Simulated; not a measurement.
LaHO2:
Space group P2₁/m (No. 11); a = 4.448 Å, b = 3.943 Å, c = 6.425 Å, α = γ = 90.00°, β = 107.32°

```tsv
atom	site	symmetry	x	y	z
La	2e	m	0.6698	0.2500	0.3071
H	2e	m	0.0218	0.2500	0.9308
O	2e	m	0.2403	0.2500	0.4624
O	2e	m	0.2419	0.2500	0.9401
```

Relaxed at zero pressure with DFT-r²SCAN with PAW potentials.

Q: The volume is lowered by 3 % and shape and atoms relax at that volume. What pressure results, and how do the axes share the change?

A: 2.9 GPa; a -1.1 %, b -1.0 %, c -1.0 %; the energy rises by 4 meV/atom.

Q: The gap sampled on the k-mesh is 4.42 eV before. And after?

A: 4.50 eV.

Q: Give the new structure.

A: 
Space group P2₁/m (No. 11); a = 4.396 Å, b = 3.901 Å, c = 6.363 Å, α = 90.00°, β = 107.08°, γ = 90.00°

```csv
atom,site,symmetry,x,y,z
La,2e,m,0.6700,0.2500,0.3054
H,2e,m,0.0135,0.2500,0.9303
O,2e,m,0.2401,0.2500,0.4618
O,2e,m,0.2366,0.2500,0.9412
```

The phase is kept; no other phase was compared at this pressure.

Space group P2_1/m. The first step of the workflow began from a Materials Project structure, measured or hypothetical; the Crystallography Open Database copy checked does not list it. Whether it is the stable phase at ambient conditions was not checked. The r²SCAN relaxation kept the symmetry of its start; whether a distortion lowers the energy is not shown. Spin–orbit coupling is left out wherever it is not named.

Potentials: the later of the program's two PAW sets.
